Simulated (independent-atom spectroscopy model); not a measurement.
Calculated thin-foil intensities (RBEB ionisation, xraylib yields and rates) for an ideal detector. Only a fixed set of main lines is modelled (Kα, Kβ; from Sc Lℓ, Lη, Lα, Lβ1-4,6,15, Lγ1-3; from Gd Mα and Mβ, which are rough), and Siegbahn partners within 80 eV are merged at their weighted mean. Lines under 0.5 % are left out. Conditions: 200 keV beam, spectrum up to 20 keV.

Q: Every element of the compound shows at least one peak. Which elements are present, and in what ratio?

```
energy (keV)  relative intensity
       0.446                 9.4
       0.454                 3.1
       0.511                37.6
       0.518                13.1
       0.590                 3.3
       1.120                 4.4
       1.155                 1.7
       1.282                94.9
       1.317                40.1
       1.384                 5.6
       4.950               100.0
       5.427                13.2
      10.532                77.7
      11.724                11.4
```

In this model the signal per atom, relative to the largest, is 1.00 for the peak at 4.950, 0.949 for the peak at 1.282.

A: VAs. Assignments: 0.446 V Lℓ, 0.454 V Lη, 0.511 V Lα1,2, 0.518 V Lβ1, 0.590 V Lβ3,4, 1.120 As Lℓ, 1.155 As Lη, 1.282 As Lα1,2, 1.317 As Lβ1, 1.384 As Lβ3,4, 4.950 V Kα1,2, 5.427 V Kβ1,3, 10.532 As Kα1,2, 11.724 As Kβ1,3. Intensity over signal per atom gives V 100.0/1.00 ≈ 100, As 94.9/0.949 ≈ 100, in the ratio 1 : 1.
